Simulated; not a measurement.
Mn₃IrN (anti-perovskite, space group No. 221), the unnamed program at the PBEsol level (PAW), all energies at zero smearing, with the estimated change up to a 700 eV cutoff added, with one set of potentials and settings (totals compare only within such a set). Cell of 5 atoms (1 Ir, 3 Mn, 1 N): -23785.110 eV.

| element | reference phase | E (eV/atom) |
|---|---|---|
| Ir | Fm-3m, 1 atoms in the cell | -11799.0386 |
| Mn | I-43m, 29 atoms in the cell, spin-polarised | -3868.8262 |
| N | P2_13, 8 atoms in the cell | -378.4882 |

Formation energy per atom, worked out: (-23785.110 − 1×(-11799.0386) − 3×(-3868.8262) − 1×(-378.4882))/5 = -0.221 eV/atom (-21 kJ per mol of atoms), at 0 K, without zero-point energy or fitted corrections.

Space group Pm-3m (anti-perovskite). The workflow started from an entry of the Crystallography Open Database (COD). Its standing as an ambient phase is unchecked. The PBEsol relaxation kept the symmetry of its start. At this level the phase is dynamically unstable (imaginary phonons). The workflow began spin-polarised and lost its moments. The references are the lowest solids computed at this level, not always the standard phases (solids in place of the gases). Spin–orbit coupling is left out wherever it is not named.

Potentials: the later of the program's two PAW sets.
